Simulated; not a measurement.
MoN (rock salt, space group No. 225) at seven volumes, PBE in a plane-wave PAW code, scaled uniformly. One row is withheld.

| V (Å³/atom) | P (GPa) |
|---|---|
| 9.266 | 38.20 |
| 9.572 | 23.30 |
| 9.877 | ? |
| 10.182 | -0.02 |
| 10.488 | -9.08 |
| 10.793 | -16.76 |
| 11.099 | -23.25 |

Question: Fit the shown pressures and predict the withheld one.

Answer: P = (3/2)B₀(x^(7/2) − x^(5/2))[1 + (3/4)(B′ − 4)(x − 1)] with x = (V₀/V)^(2/3). Least squares on the six rows gives V₀ = 10.182 Å³/atom, B₀ = 328 GPa, B′ = 4.51. At V = 9.877, x = 1.0205 and P = 10.68 GPa. The run itself gave 10.68 GPa.

Space group Fm-3m (rock salt). The start of the workflow was typed in or built on a structure type; the Crystallography Open Database copy checked does not list it. COD files the formula under space group No. 186, so this cell is another polymorph or a model. Its standing as an ambient phase is unchecked. The cell was relaxed with PBE under the symmetry of its start; whether a distortion lowers the energy is not shown. The workflow began spin-polarised and lost its moments.

Potentials: the earlier of the program's two PAW sets.
